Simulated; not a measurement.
TaP in space group P-6m2 (No. 187; Ta on 1e, P on 1b) at seven volumes, DFT-LDA with PAW potentials, shape and atoms relaxed at each. One row is withheld.

| V (Å³/atom) | P (GPa) |
|---|---|
| 13.839 | 24.91 |
| 14.295 | 15.32 |
| 14.751 | 7.07 |
| 15.207 | -0.01 |
| 15.664 | -6.05 |
| 16.120 | ? |
| 16.576 | -15.71 |

Task: Fit the shown pressures and predict the withheld one.

Result: P = (3/2)B₀(x^(7/2) − x^(5/2))[1 + (3/4)(B′ − 4)(x − 1)] with x = (V₀/V)^(2/3). Least squares on the six rows gives V₀ = 15.208 Å³/atom, B₀ = 218 GPa, B′ = 4.11. At V = 16.120, x = 0.9619 and P = -11.27 GPa. The run itself gave -11.24 GPa.

The first step of the workflow began from a Materials Project structure, measured or hypothetical; the Crystallography Open Database copy checked does not list it. COD files the formula under space group No. 141, so this cell is another polymorph or a model. Its standing as an ambient phase is unchecked. The LDA relaxation kept the symmetry of its start; of distortions, only those at the zone centre were tested. The run is not spin-polarised. Scalar-relativistic: spin–orbit coupling is off unless named, which matters more the heavier the elements.

Potentials: the earlier of the program's two PAW sets. The files were generated under PBE; for other functionals the program regenerates the frozen cores, and for LDA and PBEsol the local potential too.
